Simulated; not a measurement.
## What settings do to one calculation: Zr started on a Li site in rocksalt LiH, 54 atoms, charge 0

unnamed code (PAW, plane waves), atoms fixed. The base input:

```yaml
crystal:
  lattice:
    - [0.000000, 5.969952, 5.969952]
    - [5.969952, 0.000000, 5.969952]
    - [5.969952, 5.969952, 0.000000]
  atoms:
    - { symbol: H, position: [0.487306, 0.172147, 0.164815] }
    - { symbol: H, position: [0.158020, 0.506576, 0.496765], spin: 0.143 }
    - { symbol: H, position: [0.489991, 0.834274, 0.168832] }
    - { symbol: H, position: [0.500285, 0.167168, 0.835348], spin: 0.143 }
    - { symbol: H, position: [0.830732, 0.497664, 0.501614] }
    - { symbol: H, position: [0.500919, 0.841280, 0.830235] }
    - { symbol: H, position: [0.147678, 0.504889, 0.178174] }
    - { symbol: H, position: [0.504371, 0.158597, 0.496456], spin: 0.143 }
    - { symbol: H, position: [0.841910, 0.490194, 0.166843] }
    - { symbol: H, position: [0.174250, 0.497955, 0.835960], spin: 0.143 }
    - { symbol: H, position: [0.494681, 0.844756, 0.495904] }
    - { symbol: H, position: [0.826077, 0.502431, 0.832827] }
    - { symbol: H, position: [0.169648, 0.172133, 0.502119] }
    - { symbol: H, position: [0.500275, 0.495295, 0.171669] }
    - { symbol: H, position: [0.833795, 0.166408, 0.502429] }
    - { symbol: H, position: [0.166550, 0.828859, 0.508517] }
    - { symbol: H, position: [0.504276, 0.515212, 0.810112] }
    - { symbol: H, position: [0.825589, 0.847850, 0.498050] }
    - { symbol: H, position: [0.176116, 0.167399, 0.166765] }
    - { symbol: H, position: [0.831216, 0.170277, 0.170390] }
    - { symbol: H, position: [0.163678, 0.839460, 0.162955] }
    - { symbol: H, position: [0.161877, 0.175549, 0.839598], spin: 0.143 }
    - { symbol: H, position: [0.504812, 0.504970, 0.500576], spin: 0.143 }
    - { symbol: H, position: [0.827053, 0.836519, 0.166014] }
    - { symbol: H, position: [0.827151, 0.173543, 0.840310] }
    - { symbol: H, position: [0.162392, 0.838859, 0.834233] }
    - { symbol: H, position: [0.827642, 0.834153, 0.831337] }
    - { symbol: Li, position: [0.001099, 0.001596, 0.996915] }
    - { symbol: Li, position: [0.662460, 0.000558, 0.016934] }
    - { symbol: Li, position: [0.999690, 0.660927, 0.994641] }
    - { symbol: Li, position: [0.993084, 0.003619, 0.671768] }
    - { symbol: Li, position: [0.343544, 0.327814, 0.322689] }
    - { symbol: Li, position: [0.663608, 0.661710, 0.003587] }
    - { symbol: Li, position: [0.671521, 0.000882, 0.665822] }
    - { symbol: Li, position: [0.992542, 0.673595, 0.663392] }
    - { symbol: Li, position: [0.671142, 0.665181, 0.665710] }
    - { symbol: Li, position: [0.994185, 0.000539, 0.339055] }
    - { symbol: Li, position: [0.334976, 0.336257, 0.997997] }
    - { symbol: Li, position: [0.661570, 0.004340, 0.333625] }
    - { symbol: Li, position: [0.999907, 0.663372, 0.327519] }
    - { symbol: Li, position: [0.664714, 0.661160, 0.339587] }
    - { symbol: Li, position: [0.997465, 0.333608, 0.999263] }
    - { symbol: Li, position: [0.328625, 0.000236, 0.333735] }
    - { symbol: Li, position: [0.657513, 0.340067, 0.993614] }
    - { symbol: Li, position: [0.991404, 0.337076, 0.664836] }
    - { symbol: Li, position: [0.322339, 0.676065, 0.328510] }
    - { symbol: Li, position: [0.665248, 0.335209, 0.671944] }
    - { symbol: Li, position: [0.339866, 0.002095, 0.990146] }
    - { symbol: Li, position: [0.000078, 0.331221, 0.328755] }
    - { symbol: Li, position: [0.342846, 0.673069, 0.990908] }
    - { symbol: Li, position: [0.341560, 0.014181, 0.655441] }
    - { symbol: Li, position: [0.672527, 0.326537, 0.325177] }
    - { symbol: Li, position: [0.325016, 0.667550, 0.672326] }
    - { symbol: Zr, position: [0.336726, 0.328234, 0.674126], spin: 0.143 }
  symmetry: { detect: false }
kpoints:
  mp_grid: { grid: [1, 1, 1], shift: [0.25, 0.25, 0.25] }
hamiltonian:
  xc: pbesol
magnetization:
  spin_polarized: true
scf:
  occupations: { method: fermi_dirac, width: 0.01 }
output:
  forces: true
  eigenvalues: true
  stress: true
  populations: true
  eigenstates: { kpoints: [[0.25, 0.25, 0.25]], e_range: [-6.0, 6.0], localisation: true }
```

Command:

```sh
dft run in.yaml --threads 8 --pin off --max-ram 13300MiB --runs-dir r --events-out ev --progress --plain
```

It converged in 9 iterations and 3.8 s of wall time on a shared host; largest force component 1.58 eV/Å, pressure 2.10 GPa. The cutoff was the default, 420 eV. The base isn't a converged reference: it has few k points, and its atoms are unrelaxed. Each run below changes the keys shown and caps the iterations.

| run | changed | ending | iterations | free energy less the base (meV per atom) | rms change of forces (eV/Å) | change of pressure (GPa) | wall time (s, shared host) |
| --- | --- | --- | --- | --- | --- | --- | --- |
| 1 | xc_grid 1 (2 is the default), max_iter 70 | converged | 9 | 0.0 | 0.000 | 0.00 | 1.8 CPU |
| 2 | initial_magnetization 1, max_iter 14 | converged | 9 | 0.0 | 0.000 | 0.00 | 2.4 CPU |
| 3 | mixing beta 1.5, max_iter 50 | refused | – | – | – | – | – |
| 4 | occupations cold, max_iter 50 | converged | 12 | 0.0 | 0.000 | 0.00 | 2.3 CPU |
| 5 | dispersion d3bjatm, max_iter 90 | converged | 9 | other zero | 0.001 | -2.54 | 2.3 CPU |
| 6 | n_extra_bands 1, max_iter 80 | converged | 9 | 0.0 | 0.000 | 0.00 | 1.5 CPU |

«Other zero»: another functional, charge or dispersion term moves the zero of energy, so the difference says nothing of accuracy.

**Question.** Which changes leave the result alone, and which of the same physical model moves the forces most?

**Answer.** The forces move by under 0.002 eV/Å in runs 1, 2, 4, 6. Among the runs with the same functional, charge and dispersion term, none moves them by over 0.01 eV/Å.

**Question.** Why did some runs give no result?

**Answer.** - run 3: invalid value for `scf.mixing.beta`: must be finite and in (0, 1]; got 1.5

Hardware for the timed runs behind this: 8 threads of Intel Xeon 6975P-C. The machines were shared with other jobs. The program was a development build.
